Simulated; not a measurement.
From formation energies to a reaction energy: Zn3CdO

Computed with DFT PBE, scalar-relativistic, plane waves, PAW. All cells share a 420 eV cutoff and Γ-centred k meshes spaced at most about 0.3 Å⁻¹ (about 0.25 or finer for metals, 2π included). No spin polarisation.

Energies over the elements count from the elements' standard structures at the same level (O₂ as a molecule), with no fitted energy shifts.

All energies are static (0 K, no zero-point motion).

A trial structure of Zn3CdO (reached from: random cell; relaxed: space group Cmmm (No. 65), a = 4.982 Å, b = 9.749 Å, c = 3.792 Å) has a formation energy of -0.074 eV/atom. At its composition the lowest mixture among the elements and 6 reference phases computed alike (others may be missing) consists of these:

```tsv
phase	source	ΔE_f (eV/atom)
Zn (solid)	element	-0.004
Cd (solid)	element	-0.006
ZnO (P6_3mc)	Materials Project	-1.424
```

The lowest database cells of Zn (-0.004) and Cd (-0.006) lie slightly below the reference, hence the non-zero entries.

Question: Write the balanced decomposition and find its energy per atom, per formula unit and per mole of formula units.

Answer: Balancing Zn, Cd and O gives Zn3CdO → 2 Zn + Cd + ZnO. The left side holds 5 atoms, and the products take 2/5 (Zn), 1/5 (Cd) and 2/5 (ZnO) of them. The mixture therefore lies at 2/5 × (-0.004) + 1/5 × (-0.006) + 2/5 × (-1.424) = -0.572 eV/atom. The reaction energy is -0.572 − (-0.074) = -0.498 eV/atom. Times 5 atoms that is -2.490 eV per Zn3CdO, and times 96.485 it is -240 kJ per mole of Zn3CdO. Decomposition is downhill, so the trial structure is unstable against this mixture.
